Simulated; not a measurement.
# TiP, first-principles data

TiP:
```cif
data_PTi
_chemical_formula_sum 'Ti1 P1'
_space_group_name_H-M_alt 'Pm-3m'
_space_group_IT_number 221
_space_group_name_Hall '-P 4 2 3'
_cell_length_a 3.07571
_cell_length_b 3.07571
_cell_length_c 3.07571
_cell_angle_alpha 90.000
_cell_angle_beta 90.000
_cell_angle_gamma 90.000
loop_
_atom_site_label
_atom_site_type_symbol
_atom_site_symmetry_multiplicity
_atom_site_Wyckoff_symbol
_atom_site_fract_x
_atom_site_fract_y
_atom_site_fract_z
_atom_site_occupancy
Ti1 Ti 1 a 0.00000 0.00000 0.00000 1
P1 P 1 b 0.50000 0.50000 0.50000 1
```

Space group Pm-3m (No. 221), CsCl type; conventional cell a = 3.076 Å, b = 3.076 Å, c = 3.076 Å, α = 90.00°, β = 90.00°, γ = 90.00°.

Method: plane-wave PAW PBE. Geometry: relaxed at this level of theory. Other levels are named where they apply.

### Cell and energy

```yaml
volume_per_atom: 14.55 Å³
density: 4.50 g/cm³
Formation energy from the elements (no fitted shifts): -0.74 eV/atom
```

### Electronic structure

```yaml
electronic_character: metallic (no gap)
Density of states at the Fermi level: 1.3 states/eV per atom (mean over ±0.08 eV)
```

### Mechanics

```yaml
Bulk modulus (Birch–Murnaghan fit): 139 GPa
Pressure derivative B′: 4.0
```

The cell is a constructed one: a structure type filled with these elements; neither database checked (COD, Materials Project) lists it. COD files the formula under space group No. 194, so this cell is another polymorph or a model. Whether it is the stable phase at ambient conditions was not checked. Symmetry was held in the PBE relaxation; whether a distortion lowers the energy is not shown. No spin polarisation was allowed. The references are the lowest solids computed at this level, not always the standard phases.

Potentials: the earlier of the program's two PAW sets.
